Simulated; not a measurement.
WS2:
```
WS2
1.0
    3.15394     0.00000     0.00000
   -1.57697     2.73140     0.00000
    0.00000     0.00000     6.70173
W S
1 2
Cartesian
  0.00000   0.00000   0.00000
  0.00000   1.82093   5.12559
  0.00000   1.82093   1.57614
```

Plane-wave PAW PBE+D3(BJ) gives a gap of 1.32 eV without spin–orbit coupling, maximum at A, minimum on the K–Γ line, 49 % of the way from K.

Task: What happens when spin–orbit coupling is switched on?

Result: The gap drops by 0.14 eV, to 1.18 eV; maximum at A, minimum on the K–Γ line, 48 % of the way from K.

Space group P-6m2. The workflow started from a Materials Project entry (that database holds measured and hypothetical structures alike); the Crystallography Open Database copy checked does not list it. It is not the phase usual at ambient conditions (space group No. 194). The cell keeps a stress of up to 0.3 GPa. The cell was relaxed with PBE+D3(BJ) under the symmetry of its start. At this level the phase is mechanically unstable. The run is not spin-polarised.

Potentials: the later of the program's two PAW sets.
